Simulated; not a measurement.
KLaS$_{2}$:
```yaml
crystal:
  lattice:
    - [2.14965, 1.24110, 7.36337]
    - [-2.14965, 1.24110, 7.36337]
    - [0.00000, -2.48221, 7.36337]
  atoms:
    - { symbol: S, position: [0.23594, 0.23594, 0.23594] }
    - { symbol: S, position: [0.76406, 0.76406, 0.76406] }
    - { symbol: La, position: [0.50000, 0.50000, 0.50000] }
    - { symbol: K, position: [0.00000, 0.00000, 0.00000] }
```

Relaxed with PBE. Special points in fractions of this cell's reciprocal vectors: Γ (0.000, 0.000, 0.000); T (0.500, 0.500, 0.500); H2 (0.814, 0.186, 0.500); H0 (0.500, -0.186, 0.186); L (0.500, 0.000, 0.000); S0 (0.343, -0.343, 0.000); S2 (0.657, 0.000, 0.343); F (0.500, 0.000, 0.500).

### Question
List the band energies nearest the valence-band maximum at these points for DFT-PBE with PAW potentials.

### Answer
In eV from the valence-band maximum; about four levels below and three above (degenerate sets whole), none deeper than 8.9 eV; points with the same levels are listed once.

```json
[
 {"k": "Γ", "below": "-1.36 -1.36 -0.18 0.00 0.00", "above": "3.63 3.80 3.80"},
 {"k": "T", "below": "-1.31 -1.31 -0.88 -0.10 -0.10", "above": "3.55 3.82 3.82"},
 {"k": "H2", "below": "-1.20 -0.82 -0.74 -0.34", "above": "3.35 3.53 3.62"},
 {"k": "L", "below": "-1.01 -0.96 -0.52 -0.29", "above": "3.17 3.66 3.69"},
 {"k": "S0", "below": "-1.23 -0.79 -0.77 -0.35", "above": "3.36 3.57 3.58"},
 {"k": "F", "below": "-0.96 -0.86 -0.29 -0.23", "above": "2.69 3.64 3.69"}
]
```

Space group R-3m. The workflow started from an entry of the Crystallography Open Database (COD, 300 K). Its standing as an ambient phase is unchecked. The PBE relaxation kept the symmetry of its start; whether a distortion lowers the energy is not shown. Scalar-relativistic: spin–orbit coupling is off unless named, which matters more the heavier the elements.

Potentials: the later of the program's two PAW sets.
